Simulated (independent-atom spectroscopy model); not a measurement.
HfO₂: electron backscattering and penetration

Material: HfO₂, density 9.68 g/cm³ (nominal value). Monte Carlo simulation with 6000 electron tracks, free-atom Dirac elastic cross sections and the Joy-Luo stopping power; no straggling, secondaries or channelling.

Input settings:

```yaml
task: "sem"
elements: ["Hf", "O"]
counts: [1, 2]
density: 9.68   # g/cm^3
beam_energy: [5, 10, 20]   # keV
tilt: 0   # deg
```

Beam tilt 0° from the normal.

```
beam (keV)  backscatter coefficient  mean exit energy / beam energy  depth holding 99 % of tracks (nm)  median deposition depth (nm)  radius holding 90 % of exits (nm)
         5                     0.38                            0.74                                120                            36                                 58
        10                     0.39                            0.73                                340                           100                                180
        20                     0.41                            0.74                                990                           290                                530
```

Run: 0.99 s of CPU time on 1 thread of Intel(R) Xeon(R) Processor @ 2.60GHz (shared host), peak memory 0.87 GiB.
